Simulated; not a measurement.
The relaxed structure here is a generated cell of HfSiO4: the first start was made by placing the elements on the sites of a structure type, and the end was not matched to a known phase here, so it may be hypothetical.

A relaxed structure of HfSiO4. Space group P6/mmm (No. 191). All values below come from PBE (plane waves to 420 eV, PAW, scalar-relativistic).

```cif
data_HfO4Si
_chemical_formula_sum 'Hf1 Si1 O4'
_space_group_name_H-M_alt 'P6/mmm'
_space_group_IT_number 191
_space_group_name_Hall '-P 6 2'
_cell_length_a 3.61278
_cell_length_b 3.61278
_cell_length_c 5.57763
_cell_angle_alpha 90.000
_cell_angle_beta 90.000
_cell_angle_gamma 120.000
loop_
_atom_site_label
_atom_site_type_symbol
_atom_site_symmetry_multiplicity
_atom_site_Wyckoff_symbol
_atom_site_fract_x
_atom_site_fract_y
_atom_site_fract_z
_atom_site_occupancy
Hf1 Hf 1 b 0.00000 0.00000 0.50000 1
Si1 Si 1 a 0.00000 0.00000 0.00000 1
O1 O 4 h 0.33333 0.66667 0.27531 1
```

```yaml
volume_per_atom: 10.51 Å³
band_gap: no gap (metallic)
Density of states at the Fermi level: about 0.37 states/eV/atom (0.05 eV Fermi–Dirac broadening, 15×15×9 k-mesh)
shortest_distances: O–O 2.09 Å; Hf–O 2.43 Å; O–Si 2.59 Å; Hf–Si 2.79 Å
k-mesh: 15×15×9
```

Band energies at high-symmetry points (eV from the Fermi level; labels of this space group; no spin-orbit coupling), from −5 eV up to 2.9 eV:

```json
[
 {"point": "Γ", "energies": "-4.37 -4.37 -2.96 -2.93 -2.32 -2.32 -2.06 -1.52 -1.52 -0.04 1.71 2.44"},
 {"point": "M", "energies": "-4.60 -4.58 -2.10 -1.71 -0.95 -0.93 -0.83 -0.40 0.66 2.82"},
 {"point": "K", "energies": "-3.31 -2.90 -2.90 -2.63 -2.63 -1.52 -1.52 1.03 1.25 2.64"},
 {"point": "A", "energies": "-4.56 -4.56 -2.69 -2.69 -1.60 -1.00 -1.00 -0.64 -0.57 -0.34"},
 {"point": "L", "energies": "-4.09 -3.90 -3.87 -2.31 -1.06 -0.76 -0.74 -0.34 0.59 0.59"},
 {"point": "H", "energies": "-3.83 -3.83 -3.50 -3.50 -2.91 -2.91 -2.46 -2.46 -2.45 -0.21 1.06 1.22"}
]
```

No spin polarisation in the result. The d or f electrons are treated with no Hubbard U.

The run could not lower the symmetry of its start; a shaken copy of this end point relaxes with PBE to Pmm2 (No. 25), 2.38 eV/atom lower.
